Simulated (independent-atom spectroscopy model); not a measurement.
# Al₂O₃: microprobe k-ratios

Material: Al₂O₃, density 3.95 g/cm³ (nominal value). Simulated microprobe data: single-scattering Monte Carlo (8000 tracks, Dirac elastic cross sections, Joy-Luo stopping), k-ratios against notional pure-element standards, absorption on the way out, no fluorescence or Coster-Kronig feeding. H to Be give no line. Absorption of lines under 1 keV comes from tables that are poor there, so their k-ratios are uncertain by tens of per cent; lines near an edge of the matrix are ill-defined too.

Beam 15 keV at normal incidence, take-off angle 40°.

```tsv
line	mass share (%)	k-ratio	k / mass fraction	escaping fraction	mean depth (nm)
Al Kα	52.9	0.428	0.81	0.76	490
O Kα	47.1	0.273	0.58	0.36	530
```

Run: 0.63 s of CPU time on 1 thread of Intel(R) Xeon(R) Processor @ 2.60GHz (shared host), peak memory 0.87 GiB. The time includes the standards where they had not yet been cached.
